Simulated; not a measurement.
An input and the part of its output that reports the observables at the nuclei.

The cell is a computed structure from the Materials Project (it need not be an observed phase).

```yaml
crystal:
  lattice:
    - [5.598451, 0.0, 0.0]
    - [0.0, 7.344572, 0.0]
    - [-0.239771, 0.0, 10.002423]
  atoms:
    - { symbol: K, position: [0.237125, 0.25, 0.917022] }
    - { symbol: K, position: [0.744242, 0.001872, 0.739663] }
    - { symbol: K, position: [0.744242, 0.498128, 0.739663] }
    - { symbol: K, position: [0.255758, 0.501872, 0.260337] }
    - { symbol: K, position: [0.255758, 0.998128, 0.260337] }
    - { symbol: K, position: [0.762875, 0.75, 0.082978] }
    - { symbol: Ge, position: [0.221965, 0.75, 0.628404] }
    - { symbol: Ge, position: [0.778035, 0.25, 0.371596] }
    - { symbol: P, position: [0.290556, 0.25, 0.58245] }
    - { symbol: P, position: [0.709444, 0.75, 0.41755] }
    - { symbol: C, position: [0.262049, 0.75, 0.926825] }
    - { symbol: C, position: [0.737951, 0.25, 0.073175] }
    - { symbol: O, position: [0.73178, 0.25, 0.942325] }
    - { symbol: O, position: [0.056604, 0.75, 0.862472] }
    - { symbol: O, position: [0.45974, 0.75, 0.861193] }
    - { symbol: O, position: [0.230029, 0.077675, 0.666008] }
    - { symbol: O, position: [0.230029, 0.422325, 0.666008] }
    - { symbol: O, position: [0.565732, 0.25, 0.554245] }
    - { symbol: O, position: [0.851688, 0.75, 0.554959] }
    - { symbol: O, position: [0.148312, 0.25, 0.445041] }
    - { symbol: O, position: [0.434268, 0.75, 0.445755] }
    - { symbol: O, position: [0.769971, 0.577675, 0.333992] }
    - { symbol: O, position: [0.769971, 0.922325, 0.333992] }
    - { symbol: O, position: [0.54026, 0.25, 0.138807] }
    - { symbol: O, position: [0.943396, 0.25, 0.137528] }
    - { symbol: O, position: [0.26822, 0.75, 0.057675] }
kpoints:
  mp_grid: { grid: [4, 3, 2] }
scf:
  occupations: { method: fermi_dirac, width: 0.02 }
hamiltonian:
  xc: r2scan
  pseudopotentials: { kind: paw }
output:
  forces: true
  stress: true
  populations: true
  efg:
    quadrupole_moments_barn: { K: 0.0603, Ge: -0.196, O: -0.02558 }
    contact_densities: true
```

```sh
dft run input.yaml --threads 1 --pin off --max-ram 2560MiB --backend cpu --events-out ev --progress --plain --runs-dir out
```

Of the output, the block on the nuclei alone is shown; the set-up, the SCF iterations, energies, forces and stress are cut. One atom of each set with nearly equal values is shown.

```
--- PAW observables at the nuclei: V_zz in 10²¹ V/m², potentials from the cell's mean, atoms counted from 1 ---
  atom   1  K  V_zz =    +4.192287   η = 0.1966   by run symmetry: allowed   C_q = +6.1126 MHz
            electrostatic potential = -2064.210450 V   contact ρ = 34723.003111 e/Å³
  atom   2  K  V_zz =    +0.983670   η = 0.7038   by run symmetry: allowed   C_q = +1.4342 MHz
            electrostatic potential = -2064.429934 V   contact ρ = 34723.004777 e/Å³
  atom   7  Ge V_zz =    +2.974187   η = 0.3660   by run symmetry: allowed   C_q = -14.0954 MHz
            electrostatic potential = -4317.584605 V   contact ρ = 210152.728512 e/Å³
  atom   9  P  V_zz =    -1.054055   η = 0.9208   by run symmetry: allowed
            electrostatic potential = -1487.591700 V   contact ρ = 15982.946101 e/Å³
  atom  11  C  V_zz =    +3.014284   η = 0.0374   by run symmetry: allowed
            electrostatic potential = -407.949095 V   contact ρ = 864.975635 e/Å³
  atom  13  O  V_zz =   +12.533626   η = 0.9196   by run symmetry: allowed   C_q = -7.7523 MHz
            electrostatic potential = -619.909205 V   contact ρ = 2151.714182 e/Å³
  atom  14  O  V_zz =   +11.709523   η = 0.7497   by run symmetry: allowed   C_q = -7.2426 MHz
            electrostatic potential = -619.755054 V   contact ρ = 2152.160768 e/Å³
  atom  15  O  V_zz =   +11.902832   η = 0.8562   by run symmetry: allowed   C_q = -7.3622 MHz
            electrostatic potential = -619.884153 V   contact ρ = 2152.077555 e/Å³
  atom  16  O  V_zz =    +9.062798   η = 0.1621   by run symmetry: allowed   C_q = -5.6055 MHz
            electrostatic potential = -620.108716 V   contact ρ = 2152.286752 e/Å³
  atom  18  O  V_zz =    +9.801047   η = 0.3063   by run symmetry: allowed   C_q = -6.0622 MHz
            electrostatic potential = -619.848615 V   contact ρ = 2152.100556 e/Å³
  atom  19  O  V_zz =   +10.220322   η = 0.3331   by run symmetry: allowed   C_q = -6.3215 MHz
            electrostatic potential = -619.647189 V   contact ρ = 2151.901484 e/Å³
```

The run took 2.8 min of wall time (2.8 min of CPU time) and 1.6 GiB at its peak, on 1 thread of Arm Neoverse V1 (aarch64; 8 cores open to the job, memory cap 2.5 GiB, no GPU), a shared host with a load of 0.8 a core.

The largest force is 1.0 eV/Å, so the atoms aren't at the calculated equilibrium and relaxing them would move these values.
